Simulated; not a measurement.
CsGeI3:
```cif
data_Cs3Ge3I9
_chemical_formula_sum 'I9 Cs3 Ge3'
_space_group_name_H-M_alt 'R3m :H'
_space_group_IT_number 160
_space_group_name_Hall 'R 3 -2"'
_cell_length_a 8.50497
_cell_length_b 8.50497
_cell_length_c 10.86000
_cell_angle_alpha 90.000
_cell_angle_beta 90.000
_cell_angle_gamma 120.000
loop_
_atom_site_label
_atom_site_type_symbol
_atom_site_symmetry_multiplicity
_atom_site_Wyckoff_symbol
_atom_site_fract_x
_atom_site_fract_y
_atom_site_fract_z
_atom_site_occupancy
I1 I 9 b 0.50231 0.00462 0.00285 1
Cs1 Cs 3 a 0.00000 0.00000 0.01200 1
Ge1 Ge 3 a 0.00000 0.00000 0.54150 1
```
(The calculation used a cell of 5 atoms; values per cell refer to that cell.)

Relaxed at zero pressure with PBE (plane waves, PAW).

The volume is raised by 9 % and shape and atoms relax at that volume. What pressure results, and how do the axes share the change?

-0.4 GPa; a 1.1 %, b 1.1 %, c 6.7 %; the energy rises by 6 meV/atom.

Give the new structure.


Space group R3m, hexagonal axes (No. 160); a = b = 8.5950 Å, c = 11.5908 Å, α = β = 90.00°, γ = 120.00°

| atom | site | symmetry | x | y | z |
|---|---|---|---|---|---|
| I | 9b | .m | 0.1708 | 0.3417 | 0.3263 |
| Cs | 3a | 3m | 0.0000 | 0.0000 | 0.0406 |
| Ge | 3a | 3m | 0.0000 | 0.0000 | 0.5425 |

The phase is kept; no other phase was compared at this pressure.

The workflow started from an entry of the Crystallography Open Database (COD, 293 K). Whether it is the stable phase at ambient conditions was not checked. The PBE relaxation kept the symmetry of its start; whether a distortion lowers the energy is not shown. Scalar-relativistic: spin–orbit coupling is off unless named, which matters more the heavier the elements.

Potentials: the later of the program's two PAW sets.
